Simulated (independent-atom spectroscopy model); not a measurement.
## Microprobe k-ratios of SnH₈N₂F₆

Material: SnH₈N₂F₆, density 2.694 g/cm³ (from a DFT-relaxed cell). Simulated microprobe data: single-scattering Monte Carlo (8000 tracks, Dirac elastic cross sections, Joy-Luo stopping), k-ratios against notional pure-element standards, absorption on the way out, no fluorescence or Coster-Kronig feeding. H to Be give no line. Absorption of lines under 1 keV comes from tables that are poor there, so their k-ratios are uncertain by tens of per cent; lines near an edge of the matrix are ill-defined too.

Beam 10 keV at normal incidence, take-off angle 40°.

```tsv
line	mass share (%)	k-ratio	k / mass fraction	escaping fraction	mean depth (nm)
Sn Lα	44.2	0.334	0.76	0.97	250
N Kα	10.4	0.103	0.99	0.65	330
F Kα	42.4	0.255	0.60	0.50	320
```

Run: 0.34 s of CPU time on 1 thread of Intel(R) Xeon(R) Processor @ 2.60GHz (shared host), peak memory 0.87 GiB. The time includes the standards where they had not yet been cached.
